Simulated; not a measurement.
ScPt$_{3}$ (Cu3Au type), relaxed with LDA (plane waves, PAW): a = b = c = 3.922 Å, α = β = γ = 90.00°.

| Property | Value |
|---|---|
| ΔH_f (eV/atom) | -1.10 |

The same phase is relaxed and computed with r²SCAN in the same code. What are the cell and these values now?

a = b = c = 3.977 Å, α = β = γ = 90.00°.

ΔH_f (eV/atom): -1.13

Standing as an ambient phase not checked: ScPt3, Cu3Au type. All cells were relaxed under the symmetry of their starts (and spin orders); stability against distortions was not tested throughout. Rows with no word on spin ran without spin polarisation. Scalar-relativistic: spin–orbit coupling is off unless named, which matters more the heavier the elements.

Potentials: the later of the program's two PAW sets.

The program is a plane-wave DFT code.

Formation energies count from the lowest solids of the elements computed at the same level, not from gases.
